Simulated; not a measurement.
An unnamed-code run. Input:

Unnamed-code input:
```yaml
crystal:
  lattice:
    - [4.30381, 0.0, 0.0]
    - [0.0, 4.30381, 0.0]
    - [0.0, 0.0, 12.173]
  atoms:
    - { symbol: In, position: [0.0, 0.0, 0.0] }
    - { symbol: As, position: [0.5, 0.0, 0.123888] }
    - { symbol: Ga, position: [0.5, 0.5, 0.248517] }
    - { symbol: Sb, position: [0.0, 0.5, 0.373888] }
    - { symbol: Ga, position: [0.0, 0.0, 0.499259] }
    - { symbol: Sb, position: [0.5, 0.0, 0.624629] }
    - { symbol: Ga, position: [0.5, 0.5, 0.75] }
    - { symbol: Sb, position: [0.0, 0.5, 0.875371] }
kpoints:
  mp_grid: { grid: [6, 6, 2] }
basis: { xc_grid: 2 }
hamiltonian:
  xc: pbesol
  pseudopotentials: { paw: { folder: ./paw }, kind: paw }
scf:
  occupations: { method: gaussian, width: 0.05 }
relax:
  f_tol: 0.02
  max_steps: 150
  cell: {}
output: { eigenvalues: true }
```

Output (shortened):

```
Relaxation: its limit of steps is 150 (relax.max_steps)
Pseudopotentials: kind: paw
Pseudopotential: In, paw, valence charge 13
Pseudopotential: As, paw, valence charge 15
Pseudopotential: Ga, paw, valence charge 13
Pseudopotential: Sb, paw, valence charge 15
Functional definition: PBEsol
Crystal: 8 atoms, lattice volume = 225.478 Å³
Basis set: ecut = 420 eV, 4361 PW (Γ), exchange–correlation on 60×60×180 points (8 copies of the dense FFT grid, shifted against one another)
Bands: 68, of which v1, the nominal top of the filled ones, is band 56 counted from 1 (55 counted from 0)
Symmetry: 4 space group operations
Space group: Pmm2 (ITA 25), of the structure as read, at distance tolerance 6.1e-5 Å
k-points: 32 of 72
PAW frozen core: In, regenerated for the run's functional, and the local potential with it
PAW frozen core: As, regenerated for the run's functional, and the local potential with it
PAW frozen core: Ga, regenerated for the run's functional, and the local potential with it
PAW frozen core: Sb, regenerated for the run's functional, and the local potential with it
Initial density: superposition of atomic densities (chi_scale 0.1, normalization cell, long waves kept (reshape's long-wave potential 0.19 eV rms))
Initial wavefunctions: pseudopotential atomic-orbital guess
Eigensolver: davidson
Functional: x = pbesol(κ = 0.804, μ = 0.12345679012345678), c = pbesol(β = 0.046)
all-band conjugate gradients solve this SCF's bands
SCF 1 converged in 13 iterations: F = -40793.338693 eV  dr2 = 6.29e-8
relax step   1: F+E_penalty+E_count = -40793.33869263 eV  Δ(F+E_penalty+E_count) = +0.000e0 eV  max|allowed force component| = 1.418e0 eV/Å  Δτ_max = 0.0000 Å  P = +1.146 GPa  Ω = 225.478 Å³  (13 SCF iters, dr2 threshold 1.00e-7 eV, accepted)
density extrapolation: transplant  |δρ|_rms = 2.927e-2 e/Å³  SAD shift = 5.488e-1 e/Å³
Crystal: 8 atoms, lattice volume = 230.045 Å³
Basis set: ecut = 420 eV, 4497 PW (Γ), exchange–correlation on 60×60×180 points (8 copies of the dense FFT grid, shifted against one another)
Initial density: handed on by an earlier stage of this run
Initial wavefunctions: those handed on with the density
SCF 2 converged in 7 iterations: F = -40793.551374 eV  dr2 = 2.65e-7
relax step   2: F+E_penalty+E_count = -40793.55137449 eV  Δ(F+E_penalty+E_count) = -2.127e-1 eV  max|allowed force component| = 7.889e-1 eV/Å  Δτ_max = 0.1948 Å  P = -0.460 GPa  Ω = 230.045 Å³  energy of the carried Pulay correction = -5.685e-4 eV  (7 SCF …
density extrapolation: transplant  |δρ|_rms = 2.858e-2 e/Å³  SAD shift = 2.118e-1 e/Å³
Crystal: 8 atoms, lattice volume = 228.627 Å³
Basis set: ecut = 420 eV, 4457 PW (Γ), exchange–correlation on 60×60×180 points (8 copies of the dense FFT grid, shifted against one another)
SCF 3 converged in 6 iterations: F = -40793.604076 eV  dr2 = 2.52e-7
relax step   3: F+E_penalty+E_count = -40793.60407616 eV  Δ(F+E_penalty+E_count) = -5.270e-2 eV  max|allowed force component| = 1.425e-1 eV/Å  Δτ_max = 0.0614 Å  P = -0.172 GPa  Ω = 228.627 Å³  energy of the carried Pulay correction = -3.933e-4 eV  (6 SCF …
density extrapolation: transplant  |δρ|_rms = 2.885e-2 e/Å³  SAD shift = 1.185e-1 e/Å³
Crystal: 8 atoms, lattice volume = 227.872 Å³
Basis set: ecut = 420 eV, 4445 PW (Γ), exchange–correlation on 60×60×180 points (8 copies of the dense FFT grid, shifted against one another)
SCF 4 converged in 5 iterations: F = -40793.610717 eV  dr2 = 2.53e-7
relax step   4: F+E_penalty+E_count = -40793.61071731 eV  Δ(F+E_penalty+E_count) = -6.641e-3 eV  max|allowed force component| = 3.387e-2 eV/Å  Δτ_max = 0.0283 Å  P = +0.002 GPa  Ω = 227.872 Å³  energy of the carried Pulay correction = -2.995e-4 eV  (5 SCF …
density extrapolation: transplant  |δρ|_rms = 2.896e-2 e/Å³  SAD shift = 8.590e-3 e/Å³
Crystal: 8 atoms, lattice volume = 227.859 Å³
Basis set: ecut = 420 eV, 4441 PW (Γ), exchange–correlation on 60×60×180 points (8 copies of the dense FFT grid, shifted against one another)
SCF 5 converged in 5 iterations: F = -40793.611024 eV  dr2 = 2.13e-8
relax step   5: F+E_penalty+E_count = -40793.61102368 eV  Δ(F+E_penalty+E_count) = -3.064e-4 eV  max|allowed force component| = 9.866e-3 eV/Å  Δτ_max = 0.0026 Å  P = +0.002 GPa  Ω = 227.859 Å³  energy of the carried Pulay correction = -2.979e-4 eV  (5 SCF …
Crystal: 8 atoms, lattice volume = 227.859 Å³
Initial wavefunctions: pseudopotential atomic-orbital guess (no wavefunctions were taken with the density)
SCF 6 converged in 6 iterations: F = -40793.611328 eV  dr2 = 4.31e-11
relax step   6: F+E_penalty+E_count = -40793.61132780 eV  Δ(F+E_penalty+E_count) = -3.041e-4 eV  max|allowed force component| = 9.857e-3 eV/Å  Δτ_max = 0.0000 Å  P = +0.002 GPa  Ω = 227.859 Å³  stress off target by 2.34e-2 GPa  SCF on the basis re-selected at …
SCF converged after 6 iterations
Free energy (F): -40793.611328 eV
Harris-Foulkes:  -40793.611328 eV  (|F-HF|=7.28e-11)
Internal energy: -40793.610506 eV  (E = F + TS)
E sigma→0 (E₀):  -40793.610917 eV
Entropy (-TS):   -0.000822 eV (-0.103 meV/atom)
Fermi energy:    7.678813 eV
--- Per-component energies (eV) ---
  E_band       = -1109.871333
  E_kinetic    = 1143.749665
  E_local      = -13703.235704  (includes V_loc(G=0)·N_el)
  E_nonlocal   = 835.847872
  E_hartree    = 6952.301447
  E_xc         = -692.443947
  E_vxc        = -601.129459  (∫ρ·V_xc dr)
  E_paw        = -25372.143074  (= ΣΔE_a)
  E_vpaw       = -2689.706925  (= ΣTr[D̂ρ^β])
  E_aug_tail   = -0.000095  (compensation charges beyond the density's cutoff)
  E_ewald      = -9962.473504
  E_core_change = 4.786836  (= ΣΔE_core)
  E_smearing   = -0.000822  (= −TS)
  E_closure    =  0.000000  (closes the sum)
  Σ components = -40793.611328   (vs F -40793.611328, Δ=0.00e0)
--- Forces (eV/Å), atoms counted from 1 ---
  atom   1  In     0.00000000     0.00000000    -0.00146566
  atom   2  As     0.00000000     0.00000000     0.00566580
  atom   3  Ga     0.00000000     0.00000000    -0.00801897
  atom   4  Sb     0.00000000     0.00000000     0.00985701
  atom   5  Ga     0.00000000     0.00000000    -0.00898866
  atom   6  Sb     0.00000000     0.00000000     0.00699908
  atom   7  Ga     0.00000000     0.00000000    -0.00888297
  atom   8  Sb     0.00000000     0.00000000     0.00483410
  max |Σ_I F_I| component: 2.75e-7 eV/Å
--- Stress (GPa, compression-positive) ---
        0.023394       0.000000       0.000000
        0.000000      -0.021750       0.000000
        0.000000       0.000000       0.003022
  P = ⅓ Tr σ = 0.0016 GPa (0.016 kbar)
  The stress holds the Pulay correction. Without it, at fixed plane waves, as pw.x and ABINIT print it: P = -0.0185 GPa
  The stress includes an estimate of the error left by incomplete SCF convergence (largest component 0.0000 GPa).
--- Band table (eV; the first three rows and the last of 32) ---
  k-point 0: bands = ["-27.8284", "-27.8212", "-27.8191", "-27.8146", "-27.8084", "-21.0199", "-21.0179", "-21.0172", "-21.0021", "-20.9969", "-20.9963", "-20.9959", "-20.9920", "-20.9789", "-20.9718", "-20.9156", "-20.9082", "-20.9063", "-20.8921", …
  k-point 1: bands = ["-27.8284", "-27.8212", "-27.8191", "-27.8146", "-27.8084", "-21.0199", "-21.0179", "-21.0172", "-21.0021", "-20.9969", "-20.9963", "-20.9959", "-20.9920", "-20.9789", "-20.9718", "-20.9156", "-20.9082", "-20.9063", "-20.8921", …
  k-point 2: bands = ["-27.8283", "-27.8213", "-27.8191", "-27.8146", "-27.8084", "-21.0190", "-21.0183", "-21.0172", "-21.0017", "-20.9974", "-20.9967", "-20.9948", "-20.9919", "-20.9787", "-20.9720", "-20.9156", "-20.9080", "-20.9065", "-20.8911", …
  k-point 31: bands = ["-27.8277", "-27.8215", "-27.8193", "-27.8148", "-27.8081", "-21.0197", "-21.0191", "-21.0122", "-20.9993", "-20.9985", "-20.9983", "-20.9935", "-20.9883", "-20.9759", "-20.9739", "-20.9173", "-20.9071", "-20.9025", "-20.8876", …
  band table: 68 of 68 bands, residual norms ≤ 1.0e-3 eV
--- Relaxed structure (5 steps of the walk, 5 accepted, 1 SCFs on fresh bases) ---
  F+E_penalty+E_count = -40793.61132780 eV   max|allowed force component| = 9.857e-3 eV/Å   (the final SCF, on the basis selected at the relaxed cell)
to start a new deck from the relaxed geometry:
  cell:  # Å, volume = 227.8593 Å³
    - [4.330852888081023, 0.0, 0.0]
    - [0.0, 4.309549429597261, 0.0]
    - [0.0, 0.0, 12.208477951352824]
  atoms:
    - { symbol: In, position: [0.0, 0.0, 0.013084613474608197] }
    - { symbol: As, position: [0.5, 0.0, 0.13760138493569143] }
    - { symbol: Ga, position: [0.5, 0.5, 0.24556323289060908] }
    - { symbol: Sb, position: [0.0, 0.5, 0.3698286133304882] }
    - { symbol: Ga, position: [0.0, 0.0, 0.495253665838129] }
    - { symbol: Sb, position: [0.5, 0.0, 0.6196976743920142] }
    - { symbol: Ga, position: [0.5, 0.5, 0.7456402401919473] }
    - { symbol: Sb, position: [0.0, 0.5, 0.8688825749465126] }
```

Cost: very roughly 4 core-minutes on shared cores.

The start of the workflow was typed in or built on a structure type; neither database checked (COD, Materials Project) lists it. Its standing as an ambient phase is unchecked. Symmetry was held in the PBEsol relaxation; its stability against distortions is not shown here. Spin–orbit coupling is left out wherever it is not named.

Potentials: the earlier of the program's two PAW sets. The files were generated under PBE; for other functionals the program regenerates the frozen cores, and for LDA and PBEsol the local potential too.

The unnamed code is a plane-wave DFT program.
